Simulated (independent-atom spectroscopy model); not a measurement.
# X-ray reflectivity of LiF / CeO₂ / MgO

Model calculation of the specular X-ray reflectivity by Parratt recursion with Névot-Croce roughness and Henke factors; no beam divergence or background; θ is the grazing angle of incidence, not 2θ. Photon energy 8047.8 eV; layers from the top.

```
layer  density (g/cm³)  thickness (nm)  roughness of its top (nm)
  LiF             2.57            1.67                       0.43
 CeO₂             7.09            12.2                       0.46
  MgO             3.58       substrate                       0.99
```

| θ (°) | log₁₀ R |
| --- | --- |
| 0.1 | -0.03 |
| 0.15 | -0.04 |
| 0.2 | -0.06 |
| 0.25 | -0.10 |
| 0.3 | -0.20 |
| 0.35 | -0.38 |
| 0.4 | -0.72 |
| 0.45 | -1.31 |
| 0.5 | -1.92 |
| 0.55 | -1.91 |
| 0.6 | -1.90 |
| 0.65 | -2.08 |
| 0.7 | -2.43 |
| 0.75 | -2.92 |
| 0.8 | -3.20 |
| 0.85 | -3.10 |
| 0.9 | -3.07 |
| 0.95 | -3.20 |
| 1 | -3.48 |
| 1.05 | -3.91 |
| 1.1 | -4.37 |
| 1.15 | -4.44 |
| 1.2 | -4.36 |
| 1.25 | -4.40 |
| 1.3 | -4.56 |
| 1.35 | -4.83 |
| 1.4 | -5.18 |
| 1.45 | -5.53 |
| 1.5 | -5.73 |
| 1.55 | -5.60 |
| 1.6 | -5.39 |
| 1.65 | -5.25 |
| 1.7 | -5.19 |
| 1.75 | -5.20 |
| 1.8 | -5.24 |
| 1.85 | -5.27 |
| 1.9 | -5.28 |
| 1.95 | -5.26 |
| 2 | -5.26 |
| 2.05 | -5.27 |
| 2.1 | -5.31 |
| 2.15 | -5.35 |
| 2.2 | -5.40 |
| 2.25 | -5.44 |
| 2.3 | -5.48 |
| 2.35 | -5.53 |
| 2.4 | -5.58 |
| 2.45 | -5.64 |
| 2.5 | -5.71 |
| 2.55 | -5.77 |
| 2.6 | -5.84 |
| 2.65 | -5.91 |
| 2.7 | -5.99 |
| 2.75 | -6.07 |
| 2.8 | -6.15 |
| 2.85 | -6.23 |
| 2.9 | -6.32 |
| 2.95 | -6.41 |
| 3 | -6.51 |
| 3.05 | -6.61 |

The reflectivity stays below one half from 0.35° on. Away from its ends the grid shows 4 minima deeper than 0.02 in log₁₀ R, and log₁₀ R is -6.6 at 3.05°.
